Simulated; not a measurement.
## rocksalt-structured PaB

Level of theory: DFT, PBEsol, scalar-relativistic, collinear spin; plane waves to 420 eV with PAW datasets, 10×10×10 k-mesh, Gaussian smearing of 0.05 eV. The datasets are the program's generated set soft_2.

```cif
data_structure
_symmetry_space_group_name_H-M 'Fm-3m'
_symmetry_Int_Tables_number 225
_cell_length_a 5.1798
_cell_length_b 5.1798
_cell_length_c 5.1798
_cell_angle_alpha 90.000
_cell_angle_beta 90.000
_cell_angle_gamma 90.000
_cell_volume 138.98
loop_
_atom_site_label
_atom_site_type_symbol
_atom_site_symmetry_multiplicity
_atom_site_Wyckoff_symbol
_atom_site_fract_x
_atom_site_fract_y
_atom_site_fract_z
_atom_site_occupancy
Pa1 Pa 4 b 0.50000 0.00000 0.00000 1
B1 B 4 a 0.00000 0.00000 0.00000 1
```

The cell came from substitution into a structure type; whether the compound takes it is for experiment to say.

Magnetic state: non-magnetic, site spin moments none.

The cell above was scaled in volume, its shape and atoms being fixed by the lattice's symmetry. Energies are counted from the cell above.

Cell and atoms are those of this level's equilibrium.

```tsv
V (Å³/atom)	ΔE (meV/atom)	P (GPa)
16.68	11.5	5.3
17.02	3.0	2.6
17.37	0.0	0.0
17.72	2.7	-2.6
18.07	11.0	-5.1
```

(1) Can a bulk modulus be trusted from these points?

Answer:

(1) No. The energies are smooth (scatter 0.00 meV/atom), but the fit's B0′ of -1.7 is out of the usual range: the curve is too flat or too lopsided over this range, or mesh noise enters, and a third-order form can't fix it.

Scalar-relativistic only: spin–orbit splittings of the heavy atoms' levels are missing. The starting moments died out; a magnetic state reached from other starts isn't excluded. The run is a metal.

Time and hardware: 5 of the runs behind this (inputs of 2 atoms) took 4 to 4.3 s of wall time each (median 4.2 s), on 4 threads (processor not recorded). The program was a development build.
